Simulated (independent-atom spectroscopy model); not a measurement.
# Ion backscattering of Rb₂NaGaCl₆

Material: Rb₂NaGaCl₆, density 2.848 g/cm³ (from a DFT-relaxed cell). Simulated ion backscattering from a thin film (Rutherford cross sections with L'Ecuyer screening, mean atomic weights, no energy loss or resonances); ideal resolution, and atoms about as light as the ion give no peak.

Conditions: 2 MeV ⁴He ions, scattering angle 150°.

```tsv
energy (keV)	assignment	relative intensity	kinematic factor	cross section (b/sr)
1037	Na	4.2	0.5185	0.170
1310	Cl	62.4	0.6549	0.420
1614	Ga	35.1	0.8069	1.42
1679	Rb	100.0	0.8395	2.02
```
